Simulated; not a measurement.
## Relaxation of BaSc

All numbers below come from DFT PBE, scalar-relativistic, plane waves, PAW. Run with 420 eV cutoff, 10×10×10 k-mesh, Gaussian smearing of 0.10 eV, no spin polarisation.

What was changed in MgSc: Mg → Ba on all its sites, cell and atoms relaxed.

Input:

```yaml
crystal:
  lattice:
    - [4.1776701556, 0.0, 0.0]
    - [0.0, 4.1776701556, 0.0]
    - [0.0, 0.0, 4.1776701556]
  atoms:
    - { symbol: Ba, position: [0.0, 0.0, 0.0] }
    - { symbol: Sc, position: [0.5, 0.5, 0.5] }
basis:
  ecutwfc: 420
kpoints:
  mp_grid: { grid: [10, 10, 10] }
hamiltonian:
  xc: pbe
scf:
  occupations: { method: gaussian, width: 0.1 }
output:
  forces: true
  stress: true
  eigenvalues: true
relax:
  adjacent_minimum: "off"
  f_tol: 0.01
  max_steps: 60
  cell: { stress_tol: 0.1 }
```

F is the free energy. Steps run on the plane waves of an earlier cell, but the last one, and at times one on the way, on a freshly chosen basis, so a repeated geometry can differ a little in energy.

Steps:

```tsv
step	F − F(1) (eV)	largest force component (eV/Å)	V (Å³/atom)	P (GPa)
1	0.0000	0.000	36.456	1.03
2	-0.0089	0.000	37.438	0.46
3	-0.0112	0.000	38.251	0.03
4	-0.0115	0.000	38.251	0.03
```

Relaxed structure:

```
CELL_PARAMETERS angstrom
4.24513 0.00000 0.00000
0.00000 4.24513 0.00000
0.00000 0.00000 4.24513
ATOMIC_POSITIONS crystal
Ba 0.00000 0.00000 0.00000
Sc 0.50000 0.50000 0.50000
```

The structure is cubic, space group Pm-3m (No. 221). The conventional cell has a = 4.245 Å, b = 4.245 Å, c = 4.245 Å, α = 90.00°, β = 90.00°, γ = 90.00°. Around Ba (site symmetry m-3m) lie 8 Sc at 3.68 Å. Around Sc (site symmetry m-3m) lie 8 Ba at 3.68 Å.

The run converged. The run took of the order of 17 core-seconds.